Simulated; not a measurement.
Energy against volume for MgSc3Ru2 (space group P4/mmm)

MgSc₃Ru₂ (space group P4/mmm)

```
MgSc3Ru2
1.0
    3.20769     0.00000     0.00000
    0.00000     3.20769     0.00000
    0.00000     0.00000    10.74184
Mg Sc Ru
1 3 2
Direct
  0.50000   0.50000   0.50000
  0.00000   0.00000   0.00000
  0.00000   0.00000   0.71510
  0.00000   0.00000   0.28490
  0.50000   0.50000   0.84822
  0.50000   0.50000   0.15178
```

Equation-of-state scan: isotropic scaling of the cell above, V₀ being its volume. The atoms relax within the cell's symmetry.

Calculation: PBEsol (plane waves to 420 eV, PAW, scalar-relativistic). k mesh 14×14×5 (Γ-centred), Fermi-Dirac smearing 0.05 eV. E stands for the smeared free energy. Compression counts positive. With the shape held, the modulus is that of even scaling; a crystal free to change shape is softer. MgSc3Ru2 is run without spin polarisation. MgSc3Ru2 was relaxed with its symmetry unable to fall. This structure of MgSc3Ru2 comes from the Materials Project and wasn't matched to a measured cell, so whether it has been observed is unchecked. The zero of ΔE is the relaxed starting cell.

```csv
V (Å³/atom),ΔE (kJ/mol of atoms),P (GPa)
15.474,17.2,22.5
15.965,11.4,17.4
16.456,6.9,12.9
16.947,3.7,8.9
17.439,1.6,5.5
17.930,0.4,2.6
18.421,0.0,0.0
18.912,0.3,-2.3
19.403,1.3,-4.2
19.895,2.8,-5.9
20.386,4.8,-7.4
20.877,7.2,-8.7
21.368,10.0,-9.9
```

Key numbers:

| Item | Result |
|---|---|
| Pressure at the smallest volume | 22.5 GPa |
| Energy cost of the largest compression | 179 meV/atom |
| Energy cost of the largest expansion | 103 meV/atom |
| Bulk modulus at fixed cell shape B₀ (third-order Birch-Murnaghan fit) | 90.4 GPa |
| Pressure derivative B₀′ (fit) | 4.1 |
| Equilibrium volume of the fit | 18.42 Å³/atom |
| Pressure for 5 % compression (fit) | 5.2 GPa |

The 13 points together took around 16 core-minutes (rough).

(A scan under strain: stresses follow from slopes of the energy per volume, elastic moduli from its curvatures.)
